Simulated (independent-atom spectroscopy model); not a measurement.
Ca₄MgSn₃: ion backscattering

Material: Ca₄MgSn₃, density 3.878 g/cm³ (from a DFT-relaxed cell). Simulated ion backscattering from a thin film (Rutherford cross sections with L'Ecuyer screening, mean atomic weights, no energy loss or resonances); ideal resolution, and atoms about as light as the ion give no peak.

Input settings:

```yaml
task: "rbs"
elements: ["Ca", "Mg", "Sn"]
counts: [4, 1, 3]
density: 3.878   # g/cm^3
ion: "H"
ion_energy: 0.1   # MeV
scattering_angle: 150   # deg
```

Conditions: 0.1 MeV ¹H ions, scattering angle 150°.

```csv
energy (keV),assignment,relative intensity,kinematic factor,cross section (b/sr)
85.7,Mg,2.1,0.8566,21.1
91.0,Ca,22.8,0.9104,57.9
96.9,Sn,100.0,0.9688,338
```

Question: How do the shares of the listed intensity compare with the atomic fractions?

Answer: Sn: 80.1 % of the intensity, 37.5 % of the atoms; Ca: 18.3 % of the intensity, 50.0 % of the atoms; Mg: 1.7 % of the intensity, 12.5 % of the atoms. The Rutherford cross section grows roughly as Z².
